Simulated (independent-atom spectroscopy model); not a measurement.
Ion backscattering of Rb₃FeO₃

Material: Rb₃FeO₃, density 4.271 g/cm³ (from a DFT-relaxed cell). Calculated for a thin film: kinematic factor at the mean atomic weight, Rutherford cross section in the laboratory frame with L'Ecuyer screening, area = atoms × cross section. Energy loss, isotope splitting and nuclear resonances are left out, resolution is ideal, and atoms about as light as the ion give no peak.

Input settings:

```yaml
task: "rbs"
elements: ["Rb", "Fe", "O"]
counts: [3, 1, 3]
density: 4.271   # g/cm^3
ion: "He"
ion_energy: 2.0   # MeV
scattering_angle: 170   # deg
```

Conditions: 2 MeV ⁴He ions, scattering angle 170°.

```tsv
energy (keV)	assignment	relative intensity	kinematic factor	cross section (b/sr)
725	O	4.2	0.3625	0.0741
1504	Fe	16.4	0.7520	0.877
1660	Rb	100.0	0.8302	1.78
```
